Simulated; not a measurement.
An input:

Input:
```yaml
crystal:
  lattice:
    - [6.0913158221, 0.0, 0.0]
    - [0.0, 6.0913158221, 0.0]
    - [0.0, 0.0, 6.0913158221]
  atoms:
    - { symbol: C, position: [0.5866560075, 0.75, 0.9133439925] }
    - { symbol: C, position: [0.5866560075, 0.9133439925, 0.75] }
    - { symbol: C, position: [0.75, 0.5866560075, 0.9133439925] }
    - { symbol: C, position: [0.75, 0.9133439925, 0.5866560075] }
    - { symbol: C, position: [0.9133439925, 0.5866560075, 0.75] }
    - { symbol: C, position: [0.9133439925, 0.75, 0.5866560075] }
    - { symbol: C, position: [0.0866560075, 0.25, 0.5866560075] }
    - { symbol: C, position: [0.0866560075, 0.4133439925, 0.75] }
    - { symbol: C, position: [0.25, 0.0866560075, 0.5866560075] }
    - { symbol: C, position: [0.25, 0.4133439925, 0.9133439925] }
    - { symbol: C, position: [0.4133439925, 0.0866560075, 0.75] }
    - { symbol: C, position: [0.4133439925, 0.25, 0.9133439925] }
    - { symbol: C, position: [0.0866560075, 0.5866560075, 0.25] }
    - { symbol: C, position: [0.0866560075, 0.75, 0.4133439925] }
    - { symbol: C, position: [0.25, 0.5866560075, 0.0866560075] }
    - { symbol: C, position: [0.25, 0.9133439925, 0.4133439925] }
    - { symbol: C, position: [0.4133439925, 0.75, 0.0866560075] }
    - { symbol: C, position: [0.4133439925, 0.9133439925, 0.25] }
    - { symbol: C, position: [0.5866560075, 0.0866560075, 0.25] }
    - { symbol: C, position: [0.5866560075, 0.25, 0.0866560075] }
    - { symbol: C, position: [0.75, 0.0866560075, 0.4133439925] }
    - { symbol: C, position: [0.75, 0.4133439925, 0.0866560075] }
    - { symbol: C, position: [0.9133439925, 0.25, 0.4133439925] }
    - { symbol: C, position: [0.9133439925, 0.4133439925, 0.25] }
kpoints:
  mp_grid: { grid: [5, 5, 5] }
  band_path:
    path:
      - [[0.0, 0.0, 0.0], [0.0, 0.5, 0.0], [0.5, 0.5, 0.0], [0.0, 0.0, 0.0], [0.5, 0.5, 0.5], [0.0, 0.5, 0.0]]  # Γ-X-M-Γ-R-X
      - [[0.5, 0.5, 0.5], [0.5, 0.5, 0.0]]  # R-M
      - [VBM, CBM]
    npoints: 10
basis: { xc_grid: 2 }
hamiltonian:
  xc: pbe
  pseudopotentials: { kind: paw }
scf:
  n_extra_bands: 40
  convergence: { dr2_threshold: 0.0000000001 }
  occupations: { method: fixed }
checkpoint: { write: static.run }
output:
  forces: true
  stress: true
  eigenvalues: true
  cutoff_correction: 700 eV
  dos:
    e_range: [-15.0, 12.0]
    de: 0.05
    nscf_kmesh: { grid: [7, 7, 7] }
    projected: { site_lists: { cell: [C] } }
```

Problem. How many symmetry operations and irreducible k-points will the run report?

Solution. 48 operations, 10 of 125 k-points.

Problem. With a cutoff of 420 eV, how many plane waves at Γ?

Solution. 4385.

It took very roughly 3 core-minutes on shared server cores.

Space group Pn-3m. The start of the workflow was typed in or built on a structure type; neither database checked (COD, Materials Project) lists it. It is not the phase usual at ambient conditions (space group No. 194, 227). The cell was relaxed with PBE under the symmetry of its start; its stability against distortions is not shown here.

Potentials: the later of the program's two PAW sets.

The program is a plane-wave DFT code.
